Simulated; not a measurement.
MgCdS2 in space group P3m1 (No. 156; Cd on 1b, S on 1b, Mg on 1c, S on 1c), PBEsol in a plane-wave PAW code. The conduction-band minimum lies at Γ, with 1 equivalent valley. Second derivatives d²E/dk² of the lowest band at one valley (eV·Å²), along Cartesian directions:

| direction | d²E/dk² |
|---|---|
| [100] | 41.63 |
| [010] | 41.63 |
| [001] | 38.39 |
| [110] | 41.63 |
| [101] | 40.02 |
| [011] | 40.02 |

Question: Find the principal effective masses, the density-of-states mass and the conductivity mass.

Answer: Off-diagonal terms follow from H_xy = H[110] − (H_xx + H_yy)/2, and m*/mₑ = 7.620 eV·Å² over each eigenvalue: 0.18, 0.18, 0.20. One valley's DOS mass (m₁m₂m₃)^(1/3) = 0.19, conductivity mass 3/(Σ 1/mᵢ) = 0.19 mₑ.

Question: What effective density of states Nc follows at 300 K for parabolic valleys?

Answer: Nc = 2.509e19 × 1 × (0.19)^(3/2) ≈ 2.1e18 cm⁻³.

Question: With the computed static dielectric constant 7.97 (mean of the diagonal), estimate a hydrogenic donor's binding energy and radius.

Answer: E = 13.606 eV × 0.19/7.97² ≈ 41 meV; a = 0.529 Å × ε/m* ≈ 22 Å. Semilocal masses tend to be too small when the gap is underestimated.

The start of the workflow was typed in or built on a structure type; neither database checked (COD, Materials Project) lists it. Whether it is the stable phase at ambient conditions was not checked. Symmetry was held in the PBEsol relaxation; whether a distortion lowers the energy is not shown. The volume moved by 22 % from the start of the relaxation. Spin–orbit coupling is left out wherever it is not named.

Potentials: the earlier of the program's two PAW sets. The files were generated under PBE; for other functionals the program regenerates the frozen cores, and for LDA and PBEsol the local potential too.
